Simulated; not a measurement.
A geometry of ScF₃ away from equilibrium: step 25 of the relaxation of a relaxed ScF3 cell displaced along its unstable phonon at q = Γ (411i cm⁻¹), largest move 0.15 Å. All values below come from PBEsol (plane waves to 420 eV, PAW, scalar-relativistic). Γ-centred k-mesh 7×7×7 on the run's cell (coarser than for final values), Fermi–Dirac smearing 0.05 eV.

```yaml
crystal:
  lattice:
    - [-2.01135, 2.01135, 3.33225]
    - [2.01135, -2.01135, 3.33225]
    - [2.01135, 2.01135, -3.33225]
  atoms:
    - { symbol: F, position: [0.05807, 0.55807, 0.50000] }
    - { symbol: F, position: [0.32377, 0.32377, 0.00000] }
    - { symbol: F, position: [0.55807, 0.05807, 0.50000] }
    - { symbol: Sc, position: [0.05111, 0.05111, 0.00000] }
```

Predict the force on each atom, in eV/Å.


```tsv
atom	Fx	Fy	Fz
F1	0.00	0.00	0.00
F2	0.00	0.00	0.02
F3	0.00	0.00	0.00
Sc4	0.00	0.00	-0.03
```

What is the pressure?

+3.9 GPa, compression positive.

How far above the relaxed end point is this geometry?

0.13 eV/atom; the path ends in I4mm (No. 107).

No spin polarisation in the result. Without a van der Waals term the distances between weakly bound units are poorly fixed.

The run could not lose the symmetry of its start, so the end can be a saddle point.

The end of the path is a generated cell of ScF3: the first start was made by placing the elements on the sites of a structure type, and the end was not matched to a known phase here, so it may be hypothetical.
